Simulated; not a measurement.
# SbPbF7: 123Sb NMR of the central transition

Cell: a Materials Project structure (computed, not necessarily an observed phase), atoms as given.

Space group P-1 (No. 2); a = 4.7151, b = 7.3835, c = 7.6485 Å, α = 106.45°, β = 102.31°, γ = 90.27°.

```
site  Wyckoff  site symmetry       x       y       z
  Sb       2i              1  0.3531  0.1848  0.2834
  Pb       2i              1  0.8315  0.6477  0.2016
  F5       2i              1  0.7195  0.4344  0.9093
  F7       2i              1  0.0523  0.0552  0.3384
  F9       2i              1  0.4874  0.9488  0.1717
 F11       2i              1  0.5849  0.1998  0.5230
 F13       2i              1  0.6534  0.3160  0.2280
 F15       2i              1  0.2078  0.4187  0.3959
 F17       2i              1  0.1176  0.1866  0.0480
```

One atom of each set is listed.

Method: Kohn–Sham DFT, r2SCAN, plane waves and PAW, scalar-relativistic, 500 eV cutoff, Γ-centred 5×3×3 k-points, Fermi–Dirac smearing 0.02 eV.

123Sb has I = 7/2 and Q = -692.0 mb (Pyykkö 2018); at 23.5 T its Larmor frequency is ν₀ = 130.5 MHz (from the bare nuclear moment; shielding lowers the observed one by a per cent or two). Only the quadrupole interaction is simulated: positions count from each site's isotropic chemical shift, and shift anisotropy, dipolar and J coupling are left out.

(1) Give C_Q, η, the quadrupolar product P_Q = |C_Q|(1 + η²/3)^½, the second-order isotropic shift and the breadth of the pattern (static powder) for each Sb site.

## Answers

(1) 

| site | first shell | C_Q (MHz) | η | P_Q (MHz) | δ_QIS (ppm) | breadth (kHz) |
| --- | --- | --- | --- | --- | --- | --- |
| Sb | 6 F at 1.89–1.91 Å | -35.1 | 0.23 | 35.4 | -187 | 151 |

δ_QIS = −(ν_Q²/30ν₀²)[I(I+1) − 3/4](1 + η²/3) × 10⁶ ppm with ν_Q = 3|C_Q|/[2I(2I−1)]; it falls as 1/B₀² in ppm, and the breadth as 1/B₀ in kHz.

Without spin–orbit coupling (the program notes it for Sb) the gradients can shift by some per cent, and by up to a factor of two, as the program warns. With these PAW files V_zz is typically within 2 to 3 % of all-electron values, but misses above 10 % occur on Sb.

Run time: a run of the calculation behind this (18 atoms in its input) took 53 s (wall time) on one thread of Intel Xeon 6975P-C (Granite Rapids). Launch command: `dft run input.yaml --threads 1 --pin off --max-ram 2560MiB --backend cpu --events-out ev --progress --plain --runs-dir out`. The host was shared with other jobs. The program was a development build.
